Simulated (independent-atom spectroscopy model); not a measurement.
# X-ray reflectivity of La₂O₃ / TaN / NbN / IrO₂ / InP

Calculated: specular X-ray reflectivity by Parratt recursion with Névot-Croce roughness and Henke factors; no beam divergence or background; θ is the grazing angle of incidence, not 2θ. Photon energy 8047.8 eV; layers from the top.

| layer | density (g/cm³) | thickness (nm) | roughness of its top (nm) |
| --- | --- | --- | --- |
| La₂O₃ | 5.99 | 4.59 | 0.65 |
| TaN | 12.27 | 1.9 | 0.2 |
| NbN | 8.43 | 25.5 | 0.49 |
| IrO₂ | 11.09 | 1.7 | 0.37 |
| InP | 4.81 | substrate | 0.57 |

(θ (°), log₁₀ R): (0.080, -0.03), (0.110, -0.04), (0.140, -0.05), (0.170, -0.06), (0.200, -0.08), (0.230, -0.09), (0.260, -0.11), (0.290, -0.13), (0.320, -0.16), (0.350, -0.21), (0.380, -0.30), (0.410, -0.70), (0.440, -0.93), (0.470, -1.64), (0.500, -1.72), (0.530, -1.69), (0.560, -2.70), (0.590, -2.66), (0.620, -2.57), (0.650, -2.48), (0.680, -2.29), (0.710, -2.69), (0.740, -3.59), (0.770, -2.32), (0.800, -2.13), (0.830, -2.45), (0.860, -3.05), (0.890, -2.42), (0.920, -2.19), (0.950, -2.37), (0.980, -2.93), (1.010, -2.78), (1.040, -2.44), (1.070, -2.48), (1.100, -2.90), (1.130, -3.41), (1.160, -2.95), (1.190, -2.79), (1.220, -2.99), (1.250, -3.66), (1.280, -4.08), (1.310, -3.44), (1.340, -3.32), (1.370, -3.53), (1.400, -4.13), (1.430, -6.16), (1.460, -4.13), (1.490, -3.73), (1.520, -3.68), (1.550, -3.96)

The reflectivity stays below one half from 0.41° on. Away from its ends the grid shows 8 minima deeper than 0.02 in log₁₀ R, and log₁₀ R is -4.0 at 1.55°.
